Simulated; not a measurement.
GdScO3:
```cif
data_Gd4O12Sc4
_chemical_formula_sum 'O12 Sc4 Gd4'
_space_group_name_H-M_alt 'Pnma'
_space_group_IT_number 62
_space_group_name_Hall '-P 2ac 2n'
_cell_length_a 5.74916
_cell_length_b 7.94479
_cell_length_c 5.47919
_cell_angle_alpha 90.000
_cell_angle_beta 90.000
_cell_angle_gamma 90.000
loop_
_space_group_symop_operation_xyz
  'x, y, z'
  '-x, -y, -z'
  '-x+1/2, -y, z+1/2'
  'x+1/2, y, -z+1/2'
  'x+1/2, -y+1/2, -z+1/2'
  '-x+1/2, y+1/2, z+1/2'
  '-x, y+1/2, -z'
  'x, -y+1/2, z'
loop_
_atom_site_label
_atom_site_type_symbol
_atom_site_symmetry_multiplicity
_atom_site_Wyckoff_symbol
_atom_site_fract_x
_atom_site_fract_y
_atom_site_fract_z
_atom_site_occupancy
O1 O 4 c 0.44975 0.25000 0.12214 1
Sc1 Sc 4 b 0.00000 0.00000 0.50000 1
O2 O 8 d 0.19549 0.56388 0.19310 1
Gd1 Gd 4 c 0.06060 0.25000 0.98191 1
```
The run is spin-polarised.

Relaxed at zero pressure with the unnamed program at the r²SCAN level (PAW).

Problem. The volume is lowered by 3 % and shape and atoms relax at that volume. What pressure results, and how do the axes share the change?

Solution. 5.7 GPa; a -0.8 %, b -1.3 %, c -1.0 %; the energy rises by 7 meV/atom.

Problem. The gap sampled on the k-mesh is 4.43 eV before. And after?

Solution. 4.49 eV.

Problem. Give the new structure.

Solution. 
Space group Pnma (No. 62); a = 5.7049 Å, b = 7.8425 Å, c = 5.4259 Å, α = 90.00°, β = 90.00°, γ = 90.00°

```csv
atom,site,symmetry,x,y,z
O,4c,.m.,0.4513,0.2500,0.1214
Sc,4b,-1,0.0000,0.0000,0.5000
O,8d,1,0.1946,0.5628,0.1914
Gd,4c,.m.,0.0621,0.2500,0.9824
```

The phase is kept; no other phase was compared at this pressure.

The r²SCAN relaxation kept the symmetry of its start. Spin order of the final state: ferromagnetic, as before the compression. This is not the ground state: two antiferromagnetic orders tried on the uncompressed crystal came out lower, by less than 1 meV/atom, with wider gaps of 4.59 and 4.62 eV on the mesh. The 4f shell is in the valence, and the state reached may lie above the lowest one. Other orbital occupations within this spin state were not tried. No Hubbard U is applied. Spin–orbit coupling is left out wherever it is not named.

Potentials: the later of the program's two PAW sets.
